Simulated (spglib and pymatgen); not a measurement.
Film: LaOF, P4/nmm, origin choice 1 (No. 129), a = b = 4.0692 Å, c = 5.8139 Å, α = β = γ = 90.00°.

Substrate: Pt, Fm-3m (No. 225), a = b = c = 3.9432 Å, α = β = γ = 90.00°; face (111).

**Question.** Find a small coincidence cell for low-index faces of LaOF on Pt (111), and its misfit.

**Answer.** Several could match; the one computed here: lattice matching after Zur and McGill, cells up to 250 Å², about 3 % in length and 1 % in angle, strain as put on the film; geometry alone, chemistry at the interface ignored.

| film face | film meshes | substrate meshes | area (Å²) | side 1 (Å) | side 2 (Å) | angle (°) | strain 1 (%) | strain 2 (%) |
|---|---|---|---|---|---|---|---|---|
| (001) | 6 | 15 | 101.0 | 8.36 | 12.78 | 70.9 | +2.8 | -0.7 |
| (100) | 6 | 21 | 141.4 | 8.36 | 17.41 | 76.1 | +2.8 | -2.8 |
| (110) | 6 | 30 | 202.0 | 8.36 | 24.15 | 90.0 | +2.3 | -1.6 |
| (101) | 2 | 9 | 60.6 | 8.36 | 8.36 | 60.0 | +2.8 | +2.3 |

Pt: Structure: Materials Project mp-126, relaxed with DFT.

Coordinates from mp-7100 of the Materials Project (computed, not measured). (spglib and pymatgen; tolerance 0.01 Å.)
